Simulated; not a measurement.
Given:

MgTlF3:
```
MgTlF3
1.0
    4.08023     0.00000     0.00000
    0.00000     4.08023     0.00000
    0.00000     0.00000     4.08023
Mg Tl F
1 1 3
Direct
  0.00000   0.00000   0.00000
  0.50000   0.50000   0.50000
  0.50000   0.00000   0.00000
  0.00000   0.50000   0.00000
  0.00000   0.00000   0.50000
```

This is the r²SCAN-relaxed structure.

Q: All from DFT-r²SCAN with PAW potentials, unless another level is named. Predict the Bader charges.

A: Mg +1.80, Tl +0.87, F -0.89 e.

Space group Pm-3m (cubic perovskite). The workflow started from a Materials Project entry (that database holds measured and hypothetical structures alike); the Crystallography Open Database copy checked does not list it. Whether it is the stable phase at ambient conditions was not checked. The r²SCAN relaxation kept the symmetry of its start; its stability against distortions is not shown here. Spin–orbit coupling is left out wherever it is not named.

Potentials: the later of the program's two PAW sets.
